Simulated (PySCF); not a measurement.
## Data sheet of C2BrCl3 (SMILES ClC(Cl)=C(Cl)Br)

| quantity | value | level | conditions |
|---|---|---|---|
| dipole moment | 0.16 D | M06-2X/def2-TZVP, PySCF | [1] |
| dipole moment | 0.11 D | PBE/def2-TZVP, PySCF | [1] |
| highest occupied level | -8.47 eV | M06-2X/def2-TZVP, PySCF | [1] |
| highest occupied level | -6.15 eV | PBE/def2-TZVP, PySCF | [1] |
| mean static polarisability | 80.4 bohr³ | M06-2X/def2-TZVP, PySCF | [1] |
| mean static polarisability | 83.4 bohr³ | PBE/def2-TZVP, PySCF | [1] |
| orbital gap | 8.17 eV | M06-2X/def2-TZVP, PySCF | [1] |
| orbital gap | 4.13 eV | PBE/def2-TZVP, PySCF | [1] |

[1] gas phase, geometry B3LYP-D3(BJ)/def2-SVP.

Read each number with its level of theory.
